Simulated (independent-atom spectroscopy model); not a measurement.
## Microprobe k-ratios of BiIO₄

Material: BiIO₄, density 7.448 g/cm³ (from a DFT-relaxed cell). k-ratios are calculated against notional pure-element standards by Monte Carlo with 8000 tracks; absorption is included, secondary fluorescence is not, and H to Be give no line. Absorption of lines under 1 keV comes from tables that are poor there, so their k-ratios are uncertain by tens of per cent; lines near an edge of the matrix are ill-defined too.

Input settings:

```yaml
task: "epma"
elements: ["Bi", "I", "O"]
counts: [1, 1, 4]
density: 7.448   # g/cm^3
beam_energy: 15.0   # keV
take_off_angle: 52.5   # deg
```

Beam 15 keV at normal incidence, take-off angle 52.5°.

| line | mass share (%) | k-ratio | k / mass fraction | escaping fraction | mean depth (nm) |
| --- | --- | --- | --- | --- | --- |
| Bi Mα | 52.3 | 0.455 | 0.87 | 0.83 | 230 |
| I Lα | 31.7 | 0.281 | 0.89 | 0.86 | 210 |
| O Kα | 16.0 | 0.0952 | 0.59 | 0.31 | 260 |

Run: 0.61 s of CPU time on 1 thread of Intel(R) Xeon(R) Processor @ 2.60GHz (shared host), peak memory 0.87 GiB. The time includes the standards where they had not yet been cached.
